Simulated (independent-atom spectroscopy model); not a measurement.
Simulated ion backscattering from a thin film (Rutherford cross sections with L'Ecuyer screening, mean atomic weights, no energy loss or resonances); ideal resolution, and atoms about as light as the ion give no peak. Conditions: 1 MeV ⁴He ions, scattering angle 165°.

Question: Which composition gives this spectrum?

| energy (keV) | relative intensity |
| --- | --- |
| 569 | 1.4 |
| 610 | 12.8 |
| 751 | 2.3 |
| 910 | 100.0 |

In this model the signal per atom, relative to the largest, is 0.0418 for the peak at 569, 0.0551 for the peak at 610, 0.137 for the peak at 751, 1.00 for the peak at 910.

A. Er₁₂MnSi₄S₁₅
B. Er₁₂MnSiS₁₅
C. Er₁₂Mn₂SiS₂₈
D. Er₆MnSi₂S₁₄

Answer: D. Assignments: 569 Si, 610 S, 751 Mn, 910 Er. Intensity over signal per atom gives Si 1.4/0.0418 ≈ 33, S 12.8/0.0551 ≈ 230, Mn 2.3/0.137 ≈ 17, Er 100.0/1.00 ≈ 100, in the ratio 2 : 14 : 1 : 6.
